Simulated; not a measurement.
# Ac2Se (antiCdI2 structure)

Computed with an electronic-structure code (plane waves, PAW, 600 eV cutoff): PBEsol, scalar-relativistic, no spin polarisation, 8×8×4 k-mesh, Gaussian smearing of 0.05 eV. The datasets are the program's generated set soft_2.

```
Ac Se
1.0
     4.20706    0.00000    0.00000
    -2.10353    3.64342    0.00000
     0.00000    0.00000    7.33112
Ac Se
2 1
Direct
  0.33333 0.66667 0.26629
  0.66667 0.33333 0.73371
  0.00000 0.00000 0.00000
```

The structure was built from a prototype; whether the compound forms in it isn't claimed.

Path: Γ–M–K–Γ–A–L–H–A | L–M | H–K, with Γ = (0.000, 0.000, 0.000), M = (0.500, 0.000, 0.000), K = (0.333, 0.333, 0.000), A = (0.000, 0.000, 0.500), L = (0.500, 0.000, 0.500), H = (0.333, 0.333, 0.500) in reciprocal vectors of the calculation's cell.

Levels between -4 and 4 eV from the Fermi level at the path's named points:
| point | below E_F (eV) | above E_F (eV) |
| --- | --- | --- |
| Γ | -3.37 -3.37 -2.50 | 0.17 0.29 1.27 1.27 1.99 1.99 1.99 1.99 2.54 3.37 |
| M | -3.58 -1.49 -0.07 | 0.43 1.61 2.06 2.58 3.24 3.64 3.71 |
| K | -3.81 -0.40 -0.08 -0.08 | 1.35 1.35 2.49 2.71 3.21 3.21 |
| A | -3.40 -3.40 -1.39 -0.84 | 1.03 1.03 1.20 1.70 2.65 2.65 2.73 2.73 3.21 3.48 3.48 3.89 3.89 3.92 |
| L | -3.51 -0.93 -0.27 -0.13 | 0.55 1.89 2.97 3.68 3.94 |
| H | -3.88 -0.22 | 0.37 0.37 1.54 1.62 1.62 2.98 2.98 3.90 |

Q: By these bands, is it a metal or an insulator, and if it has a gap, where are the band edges on this path?

A: A metal: bands cross the Fermi level.

A formal count (Ac³⁺, Se²⁻) leaves 4 electrons a formula unit beyond the anions' closed shells. They go into the bands above the anion p states, which fits the metal found.

Spin–orbit coupling, which matters for such heavy elements, is left out.

A run of the PBEsol single point behind this (3 atoms in its input) took 25 s of wall time on 4 threads of Arm Neoverse V1, with a peak memory of 1.1 GiB. Launch command: `dft run input.yaml --threads 4 --pin off --max-ram 4096MiB --backend cpu --events-out ev --progress --plain --runs-dir out`. The host was shared with other jobs. The program was a development build.
